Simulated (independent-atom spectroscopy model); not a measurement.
# X-ray reflectivity of GaP / GaAs

Model calculation of the specular X-ray reflectivity by Parratt recursion with Névot-Croce roughness and Henke factors; no beam divergence or background; θ is the grazing angle of incidence, not 2θ. Photon energy 10000 eV; layers from the top.

| layer | density (g/cm³) | thickness (nm) | roughness of its top (nm) |
| --- | --- | --- | --- |
| GaP | 3.9 | 2.99 | 0.28 |
| GaAs | 5.32 | substrate | 0.22 |

(θ (°), log₁₀ R): (0.100, -0.01), (0.150, -0.01), (0.200, -0.03), (0.250, -0.42), (0.300, -1.28), (0.350, -1.77), (0.400, -2.17), (0.450, -2.52), (0.500, -2.83), (0.550, -3.10), (0.600, -3.32), (0.650, -3.48), (0.700, -3.58), (0.750, -3.64), (0.800, -3.68), (0.850, -3.71), (0.900, -3.74), (0.950, -3.78), (1.000, -3.83), (1.050, -3.88), (1.100, -3.94), (1.150, -4.01), (1.200, -4.09), (1.250, -4.18), (1.300, -4.27), (1.350, -4.38), (1.400, -4.50), (1.450, -4.63), (1.500, -4.77), (1.550, -4.92), (1.600, -5.07), (1.650, -5.24), (1.700, -5.40), (1.750, -5.53), (1.800, -5.63), (1.850, -5.67), (1.900, -5.67), (1.950, -5.64), (2.000, -5.61), (2.050, -5.58)

The reflectivity stays below one half from 0.25° on. Away from its ends the grid shows 1 minimum deeper than 0.02 in log₁₀ R, and log₁₀ R is -5.6 at 2.05°.
